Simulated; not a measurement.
Pd (bcc (W type)), relaxed and computed with several functionals (plane waves, PAW). Much of their spread follows the volume that each gives.

```csv
functional,V (Å³/atom),B₀ by P(V) fit (GPa)
r²SCAN+D4,14.90,186
LDA,14.26,221
r²SCAN,15.03,180
PBEsol,14.67,?
```

**Question.** Fit a straight line to ln B₀ against ln V and predict the withheld value.

**Answer.** Least squares on the 3 shown rows: ln B₀ = -3.91 × ln V + (15.789), with a scatter of 0 %. For PBEsol this gives 198. The run itself gave 199, close to the line though outside the very small scatter of the three fitted rows.

Not the usual ambient phase: Pd, bcc (W type). Unstable at this level: Pd, bcc (W type) with r²SCAN+D4; Pd, bcc (W type) with LDA; Pd, bcc (W type) with r²SCAN; Pd, bcc (W type) with PBEsol. All cells were relaxed under the symmetry of their starts (and spin orders); stability against distortions was not tested throughout. Rows with no word on spin ran without spin polarisation. Spin–orbit coupling is left out wherever it is not named.

Potentials: the later of the program's two PAW sets.

The program is a plane-wave DFT code.
